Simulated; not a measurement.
Input file for the program:

Input:
```yaml
crystal:
  lattice:
    - [-2.5361911552, 2.5361911552, 2.5361911552]
    - [2.5361911552, -2.5361911552, 2.5361911552]
    - [2.5361911552, 2.5361911552, -2.5361911552]
  atoms:
    - { symbol: Ba, position: [0.0, 0.0, 0.0] }
kpoints:
  mp_grid: { grid: [11, 11, 11] }
hamiltonian:
  xc: r2scan
  pseudopotentials: { paw: { folder: ./paw }, kind: paw }
scf:
  occupations: { method: gaussian, width: 0.1 }
relax:
  f_tol: 0.01
  max_steps: 60
  cell: { stress_tol: 0.004 }
output: { eigenvalues: true }
```

Output (shortened):

```
Pseudopotential: Ba, paw, valence charge 10
Functional definition: r2SCAN
Crystal: 1 atoms, lattice volume = 65.254 Å³
Basis set: ecut = 500 eV, 1601 PW (Γ), exchange–correlation on 144×144×144 points (64 copies of the dense FFT grid, shifted against one another)
Bands: 9, of which v1, the nominal top of the filled ones, is band 5 counted from 1 (4 counted from 0)
Symmetry: 48 space group operations
Space group: Im-3m (ITA 229), of the structure as read, at distance tolerance 4.0e-5 Å
k-points: 56 of 1331
iter 1 solved again at ethr=2.15e-4 eV; its pass at ethr=3.10e-3 eV (dr2=2.15e-2 eV) is discarded
SCF iter   1: F=—  HF=-5964.525718 eV  |F-HF|=—  |Δ(HF+E_count)|=         —  Δρ=6.50e-3  dr2=2.16e-2  dr2_τ=8.07e-4  ethr=2.15e-4  ⟨swp⟩=1.0  Hψ=5699  notcnv=0
preconditioner: auto → Kerker (q_TF=auto, 1.996 Å⁻¹)
SCF iter   2: F=—  HF=-5964.588822 eV  |F-HF|=—  |Δ(HF+E_count)|=   6.31e-2  Δρ=4.14e-3  dr2=1.05e-2  dr2_τ=2.31e-4  ethr=2.15e-4  ⟨swp⟩=2.0  Hψ=941  notcnv=0
SCF iter   3: F=—  HF=-5964.598565 eV  |F-HF|=—  |Δ(HF+E_count)|=   9.74e-3  Δρ=7.05e-4  dr2=4.92e-4  dr2_τ=1.18e-5  ethr=1.05e-4  ⟨swp⟩=2.3  Hψ=931  notcnv=0
SCF iter   4: F=—  HF=-5964.599284 eV  |F-HF|=—  |Δ(HF+E_count)|=   7.19e-4  Δρ=2.87e-4  dr2=9.18e-5  dr2_τ=4.16e-7  ethr=4.92e-6  ⟨swp⟩=2.2  Hψ=753  notcnv=0
SCF iter   5: F=—  HF=-5964.599334 eV  |F-HF|=—  |Δ(HF+E_count)|=   4.98e-5  Δρ=3.31e-5  dr2=7.47e-7  dr2_τ=1.03e-7  ethr=9.18e-7  ⟨swp⟩=2.1  Hψ=703  notcnv=0
SCF iter   6: F=-5964.599336 eV  HF=-5964.599336 eV  |F-HF|=6.18e-8  |Δ(HF+E_count)|=   1.93e-6  Δρ=6.59e-6  dr2=3.34e-8  dr2_τ=5.66e-10  ethr=1.00e-9  ⟨swp⟩=7.3  Hψ=3389  notcnv=0
SCF 1 converged in 6 iterations: F = -5964.599336 eV  dr2 = 3.34e-8
relax step   1: F+E_penalty+E_count = -5964.59933570 eV  Δ(F+E_penalty+E_count) = +0.000e0 eV  max|allowed force component| = 0.000e0 eV/Å  Δτ_max = 0.0000 Å  P = -0.008 GPa  Ω = 65.254 Å³  (6 SCF iters, dr2 threshold 1.00e-7 eV, accepted)
Crystal: 1 atoms, lattice volume = 65.239 Å³
iter 1 solved again at ethr=3.07e-10 eV; its pass at ethr=3.10e-3 eV (dr2=3.07e-8 eV) is discarded
SCF iter   1: F=—  HF=-5964.599336 eV  |F-HF|=—  |Δ(HF+E_count)|=         —  Δρ=6.11e-6  dr2=3.80e-8  dr2_τ=5.21e-8  ethr=3.07e-10  ⟨swp⟩=2.8  Hψ=5280  notcnv=0
preconditioner: auto → none
SCF iter   2: F=—  HF=-5964.599337 eV  |F-HF|=—  |Δ(HF+E_count)|=   7.35e-7  Δρ=3.22e-6  dr2=6.24e-9  dr2_τ=1.56e-10  ethr=3.07e-10  ⟨swp⟩=2.0  Hψ=793  notcnv=0
SCF iter   3: F=—  HF=-5964.599337 eV  |F-HF|=—  |Δ(HF+E_count)|=   1.35e-8  Δρ=1.50e-6  dr2=1.36e-9  dr2_τ=2.72e-11  ethr=6.24e-11  ⟨swp⟩=2.9  Hψ=793  notcnv=0
SCF iter   4: F=-5964.599337 eV  HF=-5964.599337 eV  |F-HF|=9.09e-12  |Δ(HF+E_count)|=   3.87e-9  Δρ=8.42e-8  dr2=4.07e-12  dr2_τ=1.96e-13  ethr=1.64e-12  ⟨swp⟩=3.7  Hψ=2126  notcnv=0
SCF 2 converged in 4 iterations: F = -5964.599337 eV  dr2 = 4.07e-12
relax step   2: F+E_penalty+E_count = -5964.59933671 eV  Δ(F+E_penalty+E_count) = -1.015e-6 eV  max|allowed force component| = 0.000e0 eV/Å  Δτ_max = 0.0000 Å  P = -0.006 GPa  Ω = 65.239 Å³  energy of the carried Pulay correction = +3.676e-7 eV  (4 SCF iters, …
Crystal: 1 atoms, lattice volume = 65.205 Å³
iter 1 solved again at ethr=4.77e-10 eV; its pass at ethr=3.10e-3 eV (dr2=4.77e-8 eV) is discarded
SCF iter   1: F=—  HF=-5964.599335 eV  |F-HF|=—  |Δ(HF+E_count)|=         —  Δρ=1.07e-5  dr2=6.29e-8  dr2_τ=2.21e-7  ethr=4.77e-10  ⟨swp⟩=3.3  Hψ=5489  notcnv=0
preconditioner: auto → none
SCF iter   2: F=—  HF=-5964.599338 eV  |F-HF|=—  |Δ(HF+E_count)|=   3.12e-6  Δρ=2.27e-6  dr2=3.01e-9  dr2_τ=6.52e-10  ethr=4.77e-10  ⟨swp⟩=2.2  Hψ=807  notcnv=0
SCF iter   3: F=—  HF=-5964.599338 eV  |F-HF|=—  |Δ(HF+E_count)|=   4.58e-9  Δρ=1.24e-6  dr2=7.87e-10  dr2_τ=6.33e-11  ethr=3.01e-11  ⟨swp⟩=2.0  Hψ=729  notcnv=0
SCF iter   4: F=-5964.599338 eV  HF=-5964.599338 eV  |F-HF|=1.00e-10  |Δ(HF+E_count)|=   1.77e-9  Δρ=3.23e-7  dr2=5.72e-11  dr2_τ=2.94e-12  ethr=1.00e-12  ⟨swp⟩=3.9  Hψ=2084  notcnv=0
SCF 3 converged in 4 iterations: F = -5964.599338 eV  dr2 = 5.72e-11
relax step   3: F+E_penalty+E_count = -5964.59933821 eV  Δ(F+E_penalty+E_count) = -1.495e-6 eV  max|allowed force component| = 0.000e0 eV/Å  Δτ_max = 0.0000 Å  P = -0.001 GPa  Ω = 65.205 Å³  energy of the carried Pulay correction = +1.174e-6 eV  (4 SCF iters, …
Crystal: 1 atoms, lattice volume = 65.205 Å³
iter 1 solved again at ethr=3.09e-8 eV; its pass at ethr=3.10e-3 eV (dr2=3.09e-6 eV) is discarded
SCF iter   1: F=—  HF=-5964.599336 eV  |F-HF|=—  |Δ(HF+E_count)|=         —  Δρ=4.98e-7  dr2=3.96e-11  dr2_τ=3.52e-11  ethr=3.09e-8  ⟨swp⟩=3.3  Hψ=6500  notcnv=0
preconditioner: auto → none
SCF iter   2: F=—  HF=-5964.599336 eV  |F-HF|=—  |Δ(HF+E_count)|=   1.58e-7  Δρ=2.85e-7  dr2=3.01e-11  dr2_τ=7.16e-12  ethr=3.96e-13 (applied; sched 1.00e-12)  ⟨swp⟩=3.5  Hψ=1102  notcnv=0
SCF iter   3: F=—  HF=-5964.599336 eV  |F-HF|=—  |Δ(HF+E_count)|=  3.73e-11  Δρ=7.40e-8  dr2=1.73e-12  dr2_τ=7.40e-13  ethr=3.01e-13 (applied; sched 1.00e-12)  ⟨swp⟩=2.7  Hψ=784  notcnv=0
SCF iter   4: F=—  HF=-5964.599336 eV  |F-HF|=—  |Δ(HF+E_count)|=  5.46e-12  Δρ=2.03e-8  dr2=3.25e-13  dr2_τ=5.97e-14  ethr=1.73e-14 (applied; sched 1.00e-12)  ⟨swp⟩=2.0  Hψ=788  notcnv=0
SCF iter   5: F=-5964.599336 eV  HF=-5964.599336 eV  |F-HF|=2.73e-12  |Δ(HF+E_count)|=  4.55e-12  Δρ=1.02e-8  dr2=7.41e-14  dr2_τ=8.99e-15  ethr=1.00e-12  ⟨swp⟩=4.9  Hψ=2160  notcnv=0
SCF 4 converged in 5 iterations: F = -5964.599336 eV  dr2 = 7.41e-14
relax step   4: F+E_penalty+E_count = -5964.59933646 eV  Δ(F+E_penalty+E_count) = +1.750e-6 eV  max|allowed force component| = 0.000e0 eV/Å  Δτ_max = 0.0000 Å  P = -0.001 GPa  Ω = 65.205 Å³  stress off target by 1.05e-3 GPa  SCF on the basis re-selected at …
basis re-selected at this cell: Δ(F+E_penalty+E_count) = +1.750e-6 eV, ΔP =  0.000 GPa vs the last step
SCF converged after 5 iterations
Stability not checked: this state was not tested for a lower state beside it, because too few of the mixer's solves of this state at the end of the SCF gave a …
Free energy (F): -5964.599336 eV
Harris-Foulkes:  -5964.599336 eV  (|F-HF|=2.73e-12)
Internal energy: -5964.594602 eV  (E = F + TS)
E sigma→0 (E₀):  -5964.596969 eV
Entropy (-TS):   -0.004735 eV (-4.735 meV/atom)
Fermi energy:    5.649780 eV
--- Per-component energies (eV) ---
  E_band       = -92.898506
  E_kinetic    = 156.513742
  E_local      = -410.743713  (includes V_loc(G=0)·N_el)
  E_nonlocal   = 91.932170
  E_hartree    = 120.140095
  E_xc         = -181.077753
  E_vxc        = -135.527468  (∫ρ·V_xc dr)
  E_paw        = -5224.741962  (= ΣΔE_a)
  E_vpaw       = -42.248328  (= ΣTr[D̂ρ^β])
  E_aug_tail   = -0.000002  (compensation charges beyond the density's cutoff)
  E_vtau       = 6.894907  (kinetic-family band-sum trace: ∫τ·v_τ [+ j·A + Jᵃ·Aᵃ] dr)
  E_ewald      = -516.687598
  E_core_change = 0.070419  (= ΣΔE_core)
  E_smearing   = -0.004735  (= −TS)
  E_closure    =  0.000000  (closes the sum)
  Σ components = -5964.599336   (vs F -5964.599336, Δ=0.00e0)
  [band-id]    e_kinetic+e_local+e_nonlocal+2·e_hartree+e_vxc+e_vpaw+e_augmentation_tail+e_vtau = -92.898501   (vs E_band -92.898506, Δ=4.45e-6)
--- Forces (eV/Å), atoms counted from 1 ---
  atom   1  Ba     0.00000000     0.00000000     0.00000000
  max |Σ_I F_I| component: 0.0 eV/Å
--- Stress (GPa, compression-positive) ---
       -0.001047       0.000000       0.000000
        0.000000      -0.001047       0.000000
        0.000000       0.000000      -0.001047
  P = ⅓ Tr σ = -0.0010 GPa (-0.010 kbar)
--- Band table (eV; the first three rows and the last of 56) ---
  k-point 0: bands = ["-24.2841", "-8.8490", "-8.8490", "-8.8490", "2.8190", "7.7643", "7.7643", "7.7643", "9.0724"]
  k-point 1: bands = ["-24.2808", "-8.8851", "-8.8598", "-8.8494", "2.9743", "7.6213", "7.6641", "7.9117", "8.8375"]
  k-point 2: bands = ["-24.2722", "-8.9798", "-8.8885", "-8.8503", "3.4069", "7.2683", "7.3007", "8.3440", "8.7248"]
  k-point 55: bands = ["-24.2153", "-9.1384", "-9.1315", "-9.1315", "5.1425", "5.1456", "9.4752", "9.4752", "9.7156"]
--- Relaxed structure (3 steps of the walk, 3 accepted, 1 SCFs on fresh bases) ---
  F+E_penalty+E_count = -5964.59933646 eV   max|allowed force component| = 0.000e0 eV/Å   (the final SCF, on the basis selected at the relaxed cell)
  cell:  # Å, volume = 65.2050 Å³
    - [-2.535558800674082, 2.535558800674082, 2.535558800674082]
    - [2.535558800674082, -2.535558800674082, 2.535558800674082]
    - [2.535558800674082, 2.535558800674082, -2.535558800674082]
  atoms:
    - { symbol: Ba, position: [0.0, 0.0, 0.0] }
```

Cost: very roughly 21 core-seconds on shared cores.

Symmetry was held in the r²SCAN relaxation. Scalar-relativistic: spin–orbit coupling is off unless named, which matters more the heavier the elements.

Potentials: the earlier of the program's two PAW sets. The files were generated under PBE; for other functionals the program regenerates the frozen cores, and for LDA and PBEsol the local potential too.

The program is a plane-wave DFT code.
